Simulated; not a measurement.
An unnamed-code run. Input:

Unnamed-code input:
```yaml
crystal:
  lattice:
    - [0.0, 3.5209045725, 3.5209045725]
    - [3.5209045725, 0.0, 3.5209045725]
    - [3.5209045725, 3.5209045725, 0.0]
  atoms:
    - { symbol: Y, position: [0.0, 0.0, 0.0] }
    - { symbol: Y, position: [0.25, 0.25, 0.25] }
kpoints:
  mp_grid: { grid: [10, 10, 10] }
  band_path:
    path:
      - [[0.0, 0.0, 0.0], [0.5, 0.0, 0.5], [0.625, 0.25, 0.625]]  # Γ-X-U
      - [[0.375, 0.375, 0.75], [0.0, 0.0, 0.0], [0.5, 0.5, 0.5], [0.5, 0.25, 0.75], [0.5, 0.0, 0.5]]  # K-Γ-L-W-X
    npoints: 18
basis: { xc_grid: 2 }
hamiltonian:
  xc: pbe
  pseudopotentials: { kind: paw }
scf:
  n_extra_bands: 8
  convergence: { dr2_threshold: 0.0000000001 }
  occupations: { method: gaussian, width: 0.1 }
checkpoint: { write: metal.run }
output:
  forces: true
  stress: true
  eigenvalues: true
  cutoff_correction: 700 eV
  dos:
    e_range: [-15.0, 12.0]
    de: 0.05
    nscf_kmesh: { grid: [15, 15, 15] }
    projected: { site_lists: { cell: [Y] } }
```

Output (shortened):

```
Pseudopotentials: kind: paw
Pseudopotential: Y, paw, valence charge 11
Functional definition: PBE
Crystal: 2 atoms, lattice volume = 87.296 Å³
Basis set: ecut = 420 eV, 1687 PW (Γ), exchange–correlation on 72×72×72 points (8 copies of the dense FFT grid, shifted against one another)
Bands: 19, of which v1, the nominal top of the filled ones, is band 11 counted from 1 (10 counted from 0)
Symmetry: 48 space group operations
Space group: Fd-3m (ITA 227), of the structure as read, at distance tolerance 4.4e-5 Å
k-points: 47 of 1000
Initial wavefunctions: pseudopotential atomic-orbital guess
Eigensolver: davidson
Functional: x = pbe(κ = 0.804, μ = 0.2195149727645171), c = pbe(β = 0.06672455060314922)
SCF iter   1: F=—  HF=-7693.385460 eV  |F-HF|=—  |Δ(HF+E_count)|=         —  Δρ=4.30e-3  dr2=2.38e-2  ethr=1.77e-3  ⟨swp⟩=5.0  Hψ=4137  notcnv=0
all-band conjugate gradients solve this SCF's bands
preconditioner: auto → Kerker (q_TF=auto, 2.168 Å⁻¹)
SCF iter   2: F=—  HF=-7693.384249 eV  |F-HF|=—  |Δ(HF+E_count)|=   1.21e-3  Δρ=2.70e-3  dr2=1.07e-2  ethr=1.08e-4  ⟨swp⟩=1.0  Hψ=1270  notcnv=0
SCF iter   3: F=—  HF=-7693.383884 eV  |F-HF|=—  |Δ(HF+E_count)|=   3.65e-4  Δρ=4.65e-4  dr2=4.16e-4  ethr=4.87e-5  ⟨swp⟩=2.0  Hψ=949  notcnv=0
SCF iter   4: F=—  HF=-7693.383859 eV  |F-HF|=—  |Δ(HF+E_count)|=   2.51e-5  Δρ=2.00e-4  dr2=3.54e-5  ethr=1.89e-6  ⟨swp⟩=2.0  Hψ=930  notcnv=0
SCF iter   5: F=—  HF=-7693.383887 eV  |F-HF|=—  |Δ(HF+E_count)|=   2.72e-5  Δρ=4.50e-5  dr2=1.62e-6  ethr=1.61e-7  ⟨swp⟩=2.0  Hψ=952  notcnv=0
SCF iter   6: F=—  HF=-7693.383888 eV  |F-HF|=—  |Δ(HF+E_count)|=   1.75e-6  Δρ=3.50e-6  dr2=6.67e-9  ethr=7.38e-9  ⟨swp⟩=2.1  Hψ=991  notcnv=0
SCF iter   7: F=—  HF=-7693.383888 eV  |F-HF|=—  |Δ(HF+E_count)|=   1.94e-8  Δρ=7.93e-7  dr2=5.01e-10  ethr=3.03e-11  ⟨swp⟩=2.9  Hψ=1247  notcnv=0
SCF iter   8: F=-7693.383888 eV  HF=-7693.383888 eV  |F-HF|=1.73e-11  |Δ(HF+E_count)|=  8.45e-10  Δρ=1.28e-7  dr2=1.07e-11  ethr=1.00e-12  ⟨swp⟩=8.6  Hψ=3206  notcnv=0
SCF 1 converged in 8 iterations: F = -7693.383888 eV  dr2 = 1.07e-11
NSCF: frozen V_eff on 110 k-points
NSCF: frozen V_eff on 120 k-points
SCF converged after 8 iterations
Free energy (F): -7693.383888 eV
Harris-Foulkes:  -7693.383888 eV  (|F-HF|=1.73e-11)
Internal energy: -7693.363702 eV  (E = F + TS)
E sigma→0 (E₀):  -7693.373795 eV
Entropy (-TS):   -0.020186 eV (-10.093 meV/atom)
Estimated correction to a cutoff of 700 eV: -0.000383 eV
Fermi energy:    6.158192 eV
--- Per-component energies (eV) ---
  E_band       = -321.393258
  E_kinetic    = 609.951352
  E_local      = -1623.573542  (includes V_loc(G=0)·N_el)
  E_nonlocal   = 102.543035
  E_hartree    = 545.735873
  E_xc         = -343.944888
  E_vxc        = -394.643828  (∫ρ·V_xc dr)
  E_paw        = -5651.218363  (= ΣΔE_a)
  E_vpaw       = -107.141996  (= ΣTr[D̂ρ^β])
  E_aug_tail   = 0.000006  (compensation charges beyond the density's cutoff)
  E_ewald      = -1332.857174
  E_smearing   = -0.020186  (= −TS)
  E_closure    = 0.000000  (closes the sum)
  Σ components = -7693.383888   (vs F -7693.383888, Δ=0.00e0)
  [band-id]    e_kinetic+e_local+e_nonlocal+2·e_hartree+e_vxc+e_vpaw+e_augmentation_tail = -321.393228   (vs E_band -321.393258, Δ=3.00e-5)
--- Forces (eV/Å), atoms counted from 1 ---
  atom   1  Y      0.00000000     0.00000000     0.00000000
  atom   2  Y      0.00000000     0.00000000     0.00000000
  max |Σ_I F_I| component: 1.11e-16 eV/Å
--- Stress (GPa, compression-positive) ---
        0.000441       0.000000       0.000000
        0.000000       0.000441       0.000000
        0.000000       0.000000       0.000441
  P = ⅓ Tr σ = 0.0004 GPa (0.004 kbar)
  The stress holds the Pulay correction. Without it, at fixed plane waves, as pw.x and ABINIT print it: P = -0.0017 GPa
  The stress includes an estimate of the error left by incomplete SCF convergence (largest component  0.0000 GPa; it does not cover the PAW one-centre terms).
--- Band table (eV; the first three rows and the last of 47) ---
  k-point 0: bands = ["-37.1465", "-36.8685", "-17.3529", "-17.3529", "-17.3529", "-16.7556", "-16.7556", "-16.7556", "2.5306", "6.0998", "6.0998", "6.5875", "6.5875", "6.5875", "8.1289", "8.1289", "8.1289", "11.1067", "11.1067"]
  k-point 1: bands = ["-37.1415", "-36.8736", "-17.3601", "-17.3601", "-17.3524", "-16.7572", "-16.7481", "-16.7481", "2.6464", "6.0243", "6.0243", "6.5718", "6.7218", "6.7218", "7.8833", "8.1130", "8.1130", "11.0753", "11.0753"]
  k-point 2: bands = ["-37.1275", "-36.8882", "-17.3781", "-17.3781", "-17.3511", "-16.7608", "-16.7290", "-16.7290", "2.9804", "5.9429", "5.9429", "6.5485", "6.9084", "6.9084", "7.2886", "8.1417", "8.1417", "10.9701", "10.9701"]
  k-point 46: bands = ["-37.0087", "-37.0087", "-17.4915", "-17.4915", "-17.0591", "-17.0591", "-16.6128", "-16.6128", "5.2018", "5.2018", "5.9671", "5.9671", "7.0664", "7.0664", "7.5019", "7.5019", "9.7670", "9.7670", "10.3374"]
  band table: 19 of 19 bands, residual norms ≤ 1.0e-3 eV
```

Cost: around 9 core-seconds (rough) on shared cores.

The start of the workflow was typed in or built on a structure type; neither database checked (COD, Materials Project) lists it. It is not the phase usual at ambient conditions (space group No. 194). The PBE relaxation kept the symmetry of its start; its stability against distortions is not shown here. The run is not spin-polarised. The volume moved by -17 % from the start of the relaxation. Spin–orbit coupling is left out wherever it is not named.

Potentials: the later of the program's two PAW sets.

The unnamed code is a plane-wave DFT program.
